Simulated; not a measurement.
# RaI2 in the fluorite structure, explained

Level of theory: DFT, PBE, scalar-relativistic, no spin polarisation; plane waves to 600 eV with PAW datasets, Γ-centred 8×8×8 mesh, 0.05 eV Gaussian smearing. The datasets are the program's generated set soft_2.

The start was a prototype's sites filled with these elements, not a measured cell.

The relaxed structure (symmetry read at 0.01 Å). Symmetry: Fm-3m, No. 225, cubic system. The conventional cell has a = 8.518 Å, b = 8.518 Å, c = 8.518 Å, α = 90.00°, β = 90.00°, γ = 90.00°. Ra (site symmetry m-3m) is surrounded by 8 I at 3.69 Å. I (site symmetry -43m) is surrounded by 4 Ra at 3.69 Å. (Shells end 15 % past the nearest neighbour.)

Should it be a metal or an insulator?

Formal charges Ra²⁺, I⁻ balance and leave closed shells on every ion, so a band insulator is expected, and the gap is 3.62 eV.

What fixes the bond lengths?

Shannon's ionic radii give a check on the bond lengths: Ra²⁺ with 8 neighbours 1.48 Å + I⁻ 2.20 Å (six-fold value) = 3.68 Å against a computed mean of 3.69 Å. Sums and bonds agree within 3 %, so ion sizes set the bond lengths.

How ionic is it?

Bader charges against formal ones: Ra +1.53 (+2), I −0.77 (−1). The cations give up 77 % of the formal charge; Bader charges stay under formal ones because the anions' density reaches into the cations' basins.

How stiff is it, in energy terms?

B0·V0 = 17.9 GPa × 51.51 Å³ = 5.75 eV/atom sets the scale: near the minimum ΔE ≈ ½ B0 V0 x², with x = V/V0 − 1, and a pressure of 0.18 GPa squeezes the volume by about 1 %. At the ends of the curve: x = −5.5 % predicts 8.7 meV/atom and the run gives 9.7; x = +10.0 % predicts 28.7 meV/atom and the run gives 24.0. Compression costs more and expansion less than the parabola says, since the crystal stiffens as it shrinks; B0′ measures that.

Which Debye temperature follows from the elastic moduli?

K = 17.9 GPa and G = 6.4 GPa (Hill). With a density of 5.156 g/cm³ (mean mass 159.9 u, 51.51 Å³/atom), K = 17.90 and G = 6.44 GPa from the unrounded constants, v_l = √((K + 4G/3)/ρ) = 2270 m/s and v_t = √(G/ρ) = 1120 m/s. The mean [(1/v_l³ + 2/v_t³)/3]^(−1/3) is 1250 m/s, and θ_D = (ħ/k_B)(6π²/V)^(1/3) v_m ≈ 100 K, with V the volume an atom.

All results together:

| Property | Result |
| --- | --- |
| Volume | 51.51 Å³/atom |
| Band gap | 3.62 eV |
| Smallest direct gap | 3.81 eV |
| Bader charges | Ra 1.53; I -0.77 e |
| Formation energy from the elements (0 K, uncorrected) | -1.79 eV/atom |
| Bulk modulus (Birch–Murnaghan) | 17.9 GPa |
| Pressure derivative B0′ | 4.6 |
| Shear modulus (Hill) | 6.4 GPa |
| Young's modulus | 17.2 GPa |
| Poisson's ratio | 0.34 |
| Elastically stable | yes |

Semilocal functionals underestimate band gaps, commonly by a third or more. Spin–orbit coupling, which matters for such heavy elements, is left out.

Wall-clock times with 3 atoms in the input, where recorded: PBE single point (8 runs), 17 to 57 s each; PBE elastic-constant run, 5.7 min. They ran on 2 threads (processor not recorded). The times give a sense of scale, and aren't a controlled comparison. The program was a development build.
